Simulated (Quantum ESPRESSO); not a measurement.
```
ScHO2
1.0
    1.62857    -6.45357     0.00000
    1.62857     6.45357     0.00000
    0.00000     0.00000     4.03634
Sc H O
2 2 4
Direct
  0.32436   0.67564   0.74972
  0.67564   0.32436   0.24972
  0.98392   0.01608   0.56697
  0.01608   0.98392   0.06697
  0.71490   0.28510   0.74912
  0.28510   0.71490   0.24912
  0.93073   0.06927   0.74479
  0.06927   0.93073   0.24479
```
The geometry is a computed Materials Project entry, not a measured one. It is ScHO2 in Cmc2₁; whether this form has been observed was not checked. Stability against distortions was not tested. Forces on the atoms reach 0.25 eV/Å at this level. The run has no spin polarisation.

A lattice sum over point charges, one formal value an element (Sc +3, H +1, O -2), with no Sternheimer factor, costs far less than a self-consistent run. Taken along the main axis of each site's self-consistent tensor, it gives:

```tsv
site	V along that axis, point charges (a.u.)
Sc (atoms 1, 2)	0.015
H (atoms 3, 4)	-0.664
O1 (atoms 5, 6)	-0.037
O2 (atoms 7, 8)	0.240
```

Problem. How do the values of PBE PAW (JTH datasets; density from pw.x of a modified build of Quantum ESPRESSO, gradients reconstructed from it by a script) compare?

Solution. 
| site | Vzz, PAW (a.u.) | PAW over point charges |
|---|---|---|
| Sc | 0.184 | 13 |
| H | 0.320 | -0.5 |
| O1 | -0.023 | 0.6 |
| O2 | 0.890 | 3.7 |
Along that axis the sign differs on H.  Cores are frozen. Against all-electron runs on small test molecules, this scheme's |Vzz| missed by −11 % on Sc, −3 to +1 % on H, −2 to +6 % on O.
